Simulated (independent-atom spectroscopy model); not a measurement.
Calculated thin-foil intensities (RBEB ionisation, xraylib yields and rates) for an ideal detector. Only a fixed set of main lines is modelled (Kα, Kβ; from Sc Lℓ, Lη, Lα, Lβ1-4,6,15, Lγ1-3; from Gd Mα and Mβ, which are rough), and Siegbahn partners within 80 eV are merged at their weighted mean. Lines under 0.5 % are left out. Conditions: 200 keV beam, spectrum up to 40 keV.

Task: Every element of the compound shows at least one peak. Which elements are present, and in what ratio?

```
energy (keV)  relative intensity
       0.392                48.2
       1.979                57.7
       2.052                22.4
       3.954                 3.9
       4.331                 1.2
       4.465               100.0
       4.827                44.6
       4.897                17.6
       4.994                0.87
       5.157                15.8
       5.531                 7.2
       5.804                 4.0
       8.041                 1.7
       9.167                36.2
      10.510                 2.3
      10.708                13.6
      10.868                 2.7
      10.919                 6.6
      12.513                 2.6
      12.841                0.58
      12.924                0.74
      31.817                 7.2
      32.194                13.3
      36.353                 3.9
      37.257                0.84
```

In this model the signal per atom, relative to the largest, is 0.278 for the peak at 0.392, 1.00 for the peak at 1.979, 0.577 for the peak at 4.465.

Result: Ba₃IrN₃. Assignments: 0.392 N Kα1,2, 1.979 Ir Mα1,2, 2.052 Ir Mβ, 3.954 Ba Lℓ, 4.331 Ba Lη, 4.465 Ba Lα1,2, 4.827 Ba Lβ1, 4.897 Ba Lβ3,4, 4.994 Ba Lβ6, 5.157 Ba Lβ2,15, 5.531 Ba Lγ1, 5.804 Ba Lγ2,3, 8.041 Ir Lℓ, 9.167 Ir Lα1,2, 10.510 Ir Lβ4, 10.708 Ir Lβ1, 10.868 Ir Lβ3, 10.919 Ir Lβ2,15, 12.513 Ir Lγ1, 12.841 Ir Lγ2, 12.924 Ir Lγ3, 31.817 Ba Kα2, 32.194 Ba Kα1, 36.353 Ba Kβ1,3, 37.257 Ba Kβ2. Intensity over signal per atom gives N 48.2/0.278 ≈ 170, Ir 57.7/1.00 ≈ 58, Ba 100.0/0.577 ≈ 170, in the ratio 3 : 1 : 3.
